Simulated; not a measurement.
Cr2O3 (corundum, R-3c) at seven volumes, the unnamed program at the PBE level (PAW), shape and atoms relaxed at each. One row is withheld.

| V (Å³/atom) | P (GPa) | gap on the k-mesh (eV) |
|---|---|---|
| 8.843 | ? | ? |
| 9.135 | 14.34 | 1.55 |
| 9.426 | 6.68 | 1.60 |
| 9.718 | 0.00 | 1.63 |
| 10.010 | -5.74 | 1.61 |
| 10.301 | -10.65 | 1.58 |
| 10.593 | -14.79 | 1.54 |

Q: Fit the shown pressures and predict the withheld one.

A: P = (3/2)B₀(x^(7/2) − x^(5/2))[1 + (3/4)(B′ − 4)(x − 1)] with x = (V₀/V)^(2/3). Least squares on the six rows gives V₀ = 9.717 Å³/atom, B₀ = 205 GPa, B′ = 4.08. At V = 8.843, x = 1.0648 and P = 23.42 GPa. The run itself gave 23.05 GPa.

Q: Do the same for the gap.

A: A parabola in y = ln(V/V₀) gives E_g = 1.62 + (0.2)y + (-14)y² eV; at y = -0.0943 that is 1.47 eV. The run gave 1.48 eV.

Symmetry was held in the PBE relaxation, as lowered by the spin order. The final state is antiferromagnetic, chosen from 5 collinear starts compared on coarse meshes (ties went to the first, and starts can fall back to one state), not a proven ground state. Textbook magnetic order: antiferromagnetic. No Hubbard U is applied.

Potentials: the later of the program's two PAW sets.
